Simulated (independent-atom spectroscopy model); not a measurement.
**X-ray reflectivity of GaP / IrO₂ / InSb / B₄C / InP**

Model calculation of the specular X-ray reflectivity by Parratt recursion with Névot-Croce roughness and Henke factors; no beam divergence or background; θ is the grazing angle of incidence, not 2θ. Photon energy 8047.8 eV; layers from the top.

```
layer  density (g/cm³)  thickness (nm)  roughness of its top (nm)
  GaP             3.53            38.5                       0.39
 IrO₂            10.04            5.42                        0.2
 InSb             4.93            28.5                       0.53
  B₄C             2.41             1.6                       0.16
  InP             4.81       substrate                       0.26
```

```
θ (°)  log₁₀ R
 0.06    -0.01
 0.07    -0.01
 0.08    -0.01
 0.09    -0.01
  0.1    -0.01
 0.11    -0.01
 0.12    -0.01
 0.13    -0.01
 0.14    -0.02
 0.15    -0.02
 0.16    -0.02
 0.17    -0.02
 0.18    -0.02
 0.19    -0.03
  0.2    -0.03
 0.21    -0.03
 0.22    -0.04
 0.23    -0.05
 0.24    -0.06
 0.25    -0.08
 0.26    -0.15
 0.27    -0.47
 0.28    -0.85
 0.29    -0.25
  0.3    -0.23
 0.31    -0.35
 0.32    -0.67
 0.33    -0.87
 0.34    -0.61
 0.35    -0.45
 0.36    -0.41
 0.37    -0.46
 0.38    -0.62
 0.39    -0.87
  0.4    -1.08
 0.41    -1.01
 0.42    -0.86
 0.43    -0.76
 0.44    -0.72
 0.45    -0.75
 0.46    -0.86
 0.47    -1.05
 0.48    -1.26
 0.49    -1.34
  0.5    -1.27
 0.51    -1.20
 0.52    -1.15
 0.53    -1.13
 0.54    -1.15
 0.55    -1.23
```

The reflectivity stays below one half from 0.31° on. Away from its ends the grid shows 4 minima deeper than 0.02 in log₁₀ R, and log₁₀ R is -1.2 at 0.55°.
